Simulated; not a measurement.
GdNi$_{5}$ in space group P6/mmm (No. 191; Gd on 1a, Ni on 3g, Ni on 2c), DFT-r²SCAN with PAW potentials, all energies at zero smearing, with the estimated change up to a 700 eV cutoff added, with one set of potentials and settings (totals compare only within such a set). Cell of 6 atoms (1 Gd, 5 Ni): -38574.347 eV.

```
element                                reference phase  E (eV/atom)
-------  ---------------------------------------------  -----------
Gd       P6_3/mmc, 2 atoms in the cell, spin-polarised   -9346.2400
Ni          Fm-3m, 1 atoms in the cell, spin-polarised   -5845.2912
```

Formation energy per atom, worked out: (-38574.347 − 1×(-9346.2400) − 5×(-5845.2912))/6 = -0.275 eV/atom (-27 kJ per mol of atoms), at 0 K, without zero-point energy or fitted corrections.

The workflow started from a Materials Project entry (that database holds measured and hypothetical structures alike); the Crystallography Open Database files this formula in space group No. 191, but the cells were not matched. Whether it is the stable phase at ambient conditions was not checked. Symmetry was held in the r²SCAN relaxation; whether a distortion lowers the energy is not shown. Magnetic state: ferrimagnetic, with the Ni moments opposite to those of Gd, chosen from 4 collinear starts compared on coarse meshes (ties went to the first, and starts can fall back to one state), not a proven ground state. Caveat: open 4f shells can settle in a state that is not the lowest. Other orbital occupations within this spin state were not tried. No Hubbard U is applied. The references are the lowest solids computed at this level, not always the standard phases. Scalar-relativistic: spin–orbit coupling is off unless named, which matters more the heavier the elements.

Potentials: the later of the program's two PAW sets.
